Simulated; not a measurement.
Cs$_{2}$BrCl$_{6}$F, in the lowest of the structures calculated here: Fm-3m (No. 225), cF40; a = b = c = 10.137 Å, α = β = γ = 90.00°; Cs 8c (0.250, 0.250, 0.250); Br 4a (0.000, 0.000, 0.000); Cl 24e (0.000, 0.000, 0.241); F 4b (0.500, 0.500, 0.500). Method: PBEsol (plane waves to 420 eV, PAW, scalar-relativistic). Element references, the lowest calculated here: Cs (Im-3m), Br (Cmce), Cl (Cmce), F (R-3m, a generated molecular cell); gases are represented by their molecular solids.

Q: Give the formation energy of this Fm-3m form of Cs2BrCl6F from the elements at the level PBEsol.

A: -0.85 eV/atom.

Static energies, no anion corrections, no zero-point energy. Values are rounded to 0.01 eV/atom. The compounds carry no spin polarisation.
